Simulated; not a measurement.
**Si: stationary points along a deformation path**

Computed with an electronic-structure code, DFT PBE, scalar-relativistic, plane waves, PAW. Cutoff 420 eV, Γ-centred 24×24×22 k-points, Gaussian smearing of 0.15 eV. No spin polarisation. Energies are free energies at this smearing, counted from the undisturbed cell; pressure is positive in compression.

Reference structure (as given, not relaxed at this level; it stands at 3.3 GPa; this form isn't the usual structure):

```yaml
crystal:
  lattice:
    - [2.62054, 0.00000, 0.00000]
    - [-1.31027, 2.26946, 0.00000]
    - [0.00000, 0.00000, 2.46635]
  atoms:
    - { symbol: Si, position: [0.00000, 0.00000, 0.00000] }
```

At fixed volume and fractional coordinates, lengths along (0.000, 0.000, 1.000) are scaled against those across it; ρ is that ratio over its starting value. V = 14.668 Å³/atom. Δσ is the stress along the axis less the mean stress across it (compression positive).

| ρ | ΔE (meV/atom) | Δσ (GPa) | space group |
| --- | --- | --- | --- |
| 0.800 | 506.4 | 87.56 | P6/mmm |
| 0.850 | 237.2 | 57.57 | P6/mmm |
| 0.920 | 52.9 | 23.01 | P6/mmm |
| 0.960 | 11.1 | 9.70 | P6/mmm |
| 1.000 | 0.0 | -0.22 | P6/mmm |
| 1.050 | 19.3 | -13.07 | P6/mmm |
| 1.100 | 71.4 | -22.71 | P6/mmm |
| 1.200 | 227.7 | -34.59 | P6/mmm |
| 1.300 | 418.8 | -42.90 | P6/mmm |

Task: How does the stress give the slope of the energy, and where is the energy stationary?

Result: Along the path d ln(length) is 2/3 d ln ρ on the axis and −1/3 d ln ρ across it, so dE/d ln ρ = −(2/3) V Δσ: the energy falls with ρ where Δσ is positive. Δσ vanishes or changes sign between ρ = 0.960 and 1.000, a minimum (near 1.00 by linear interpolation). Pairs of stationary points between two samples would go unseen, and could change a minimum read from distant neighbours into a maximum.

Task: Integrate that slope from ρ = 1 to 0.850 by the trapezoid rule.

Result: With V/N in Å³ and 1 eV/Å³ = 160.2 GPa the slopes at ρ = 1.000, 0.960, 0.920, 0.850 are 14, -592, -1404, -3513 meV/atom per unit of ln ρ. The steps add 11.8 + 42.5 + 194.6 = 248.9 meV/atom, against 237.2 from the energies; the trapezoid rule misses the curvature of the slope within each step.

In a metal these slopes depend on the k mesh and the smearing.

Cost: 9 runs of about 0.81 core-minutes in all, on Intel Xeon Processor @ 2.70GHz (shared hosts).